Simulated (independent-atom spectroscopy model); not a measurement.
## X-ray reflectivity of Sn / Si

Calculated: specular X-ray reflectivity by Parratt recursion with Névot-Croce roughness and Henke factors; no beam divergence or background; θ is the grazing angle of incidence, not 2θ. Photon energy 6930.3 eV; layers from the top.

```
layer  density (g/cm³)  thickness (nm)  roughness of its top (nm)
   Sn             6.77            44.6                       0.24
   Si             2.33       substrate                       0.94
```

```
θ (°)  log₁₀ R
 0.08    -0.02
 0.11    -0.03
 0.14    -0.05
 0.17    -0.06
  0.2    -0.07
 0.23    -0.09
 0.26    -0.10
 0.29    -0.13
 0.32    -0.16
 0.35    -0.21
 0.38    -0.31
 0.41    -0.52
 0.44    -0.78
 0.47    -1.04
  0.5    -1.15
 0.53    -1.45
 0.56    -1.42
 0.59    -1.63
 0.62    -1.85
 0.65    -1.73
 0.68    -1.95
 0.71    -2.18
 0.74    -2.01
 0.77    -2.16
  0.8    -2.47
 0.83    -2.30
 0.86    -2.32
 0.89    -2.64
 0.92    -2.62
 0.95    -2.50
 0.98    -2.70
 1.01    -2.92
 1.04    -2.74
 1.07    -2.77
  1.1    -3.05
 1.13    -3.03
 1.16    -2.91
 1.19    -3.06
 1.22    -3.27
 1.25    -3.14
```

The reflectivity stays below one half from 0.38° on. Away from its ends the grid shows 8 minima deeper than 0.02 in log₁₀ R, and log₁₀ R is -3.1 at 1.25°. Above the critical angle this step would barely resolve the fastest fringes.
